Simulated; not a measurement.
The relaxed structure here is a generated cell of Si: the first start was made by placing the elements on the sites of a structure type, and the end was not matched to a known phase here, so it may be hypothetical. Known forms of Si include space group No. 227.

A relaxed structure of Si. Space group Pm-3m (No. 221), simple cubic type. These are r2SCAN (plane waves to 500 eV, PAW, scalar-relativistic) values and carry that method's errors.

```xyz
1
Lattice="2.5274 0.0000 0.0000 0.0000 2.5274 0.0000 0.0000 0.0000 2.5274" Properties=species:S:1:pos:R:3 pbc="T T T"
Si     0.0000     0.0000     0.0000
```

```json
{
 "volume_per_atom": "16.14 Å³",
 "band_gap": "zero (metallic)",
 "Density of states at the Fermi level": "about 0.51 states/eV/atom (0.05 eV Fermi–Dirac broadening, 18×18×18 k-mesh)",
 "shortest_distances": "Si–Si 2.53 Å",
 "k-mesh": "18×18×18"
}
```

No spin polarisation in the result.

The run could not lose the symmetry of its start, so the end can be a saddle point.
